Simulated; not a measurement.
AlBN$_{2}$:
```yaml
crystal:
  lattice:
    - [2.84984, 0.00000, 0.00000]
    - [-1.42492, 2.46803, 0.00000]
    - [0.00000, 0.00000, 4.66471]
  atoms:
    - { symbol: B, position: [0.33333, 0.66667, 0.01908] }
    - { symbol: N, position: [0.33333, 0.66667, 0.34420] }
    - { symbol: Al, position: [0.66667, 0.33333, 0.50070] }
    - { symbol: N, position: [0.66667, 0.33333, 0.90602] }
```

Tensor components refer to the Cartesian frame of this cell.

**Question.** Give the high-frequency dielectric tensor and the Born effective charge tensors of the independent atoms from DFPT, the unnamed program at the PBEsol level (PAW).

**Answer.** 
ε∞:
```
4.94  0.00  0.00
0.00  4.94  0.00
0.00  0.00  4.95
```
Z* of atom 1 (B), rows: field, columns: displacement, in e:
```
2.18  0.00  0.00
0.00  2.18  0.00
0.00  0.00  2.13
```
Z* of atom 2 (N), rows: field, columns: displacement, in e:
```
-2.20   0.00   0.00
 0.00  -2.20   0.00
 0.00   0.00  -2.97
```
Z* of atom 3 (Al), rows: field, columns: displacement, in e:
```
2.51  0.00  0.00
0.00  2.51  0.00
0.00  0.00  2.83
```
Z* of atom 4 (N), rows: field, columns: displacement, in e:
```
-2.50   0.00   0.00
 0.00  -2.50   0.00
 0.00   0.00  -1.99
```

Space group P3m1. The start of the workflow was typed in or built on a structure type; neither database checked (COD, Materials Project) lists it. Its standing as an ambient phase is unchecked. Symmetry was held in the PBEsol relaxation; whether a distortion lowers the energy is not shown.

Potentials: the earlier of the program's two PAW sets. The files were generated under PBE; for other functionals the program regenerates the frozen cores, and for LDA and PBEsol the local potential too.
